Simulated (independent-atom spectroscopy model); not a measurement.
Simulated ion backscattering from a thin film (Rutherford cross sections with L'Ecuyer screening, mean atomic weights, no energy loss or resonances); ideal resolution, and atoms about as light as the ion give no peak. Conditions: 2 MeV ⁷Li ions, scattering angle 160°.

Question: Which composition gives this spectrum?

| energy (keV) | relative intensity |
| --- | --- |
| 235 | 0.25 |
| 712 | 1.3 |
| 1669 | 100.0 |

In this model the signal per atom, relative to the largest, is 0.00753 for the peak at 235, 0.0393 for the peak at 712, 1.00 for the peak at 1669.

A. Sm₃AlN
B. Sm₂AlN₂
C. Sm₂AlN
D. Sm₂Al₂N

Answer: A. Assignments: 235 N, 712 Al, 1669 Sm. Intensity over signal per atom gives N 0.25/0.00753 ≈ 33, Al 1.3/0.0393 ≈ 33, Sm 100.0/1.00 ≈ 100, in the ratio 1 : 1 : 3.
